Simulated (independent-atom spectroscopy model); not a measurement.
# LiPrGe₂: ion backscattering

Material: LiPrGe₂, density 5.922 g/cm³ (from a cell in the Crystallography Open Database). Simulated ion backscattering from a thin film (Rutherford cross sections with L'Ecuyer screening, mean atomic weights, no energy loss or resonances); ideal resolution, and atoms about as light as the ion give no peak.

Input settings:

```yaml
task: "rbs"
elements: ["Li", "Pr", "Ge"]
counts: [1, 1, 2]
density: 5.922   # g/cm^3
ion: "He"
ion_energy: 2.3   # MeV
scattering_angle: 150   # deg
```

Conditions: 2.3 MeV ⁴He ions, scattering angle 150°.

```
energy (keV)  assignment  relative intensity  kinematic factor  cross section (b/sr)
         194          Li                0.13            0.0844               0.00493
        1872          Ge                58.9            0.8139                  1.14
        2069          Pr               100.0            0.8994                  3.87
```

Question: How do the shares of the listed intensity compare with the atomic fractions?

Answer: Pr: 62.9 % of the intensity, 25.0 % of the atoms; Ge: 37.0 % of the intensity, 50.0 % of the atoms; Li: 0.1 % of the intensity, 25.0 % of the atoms. The Rutherford cross section grows roughly as Z².
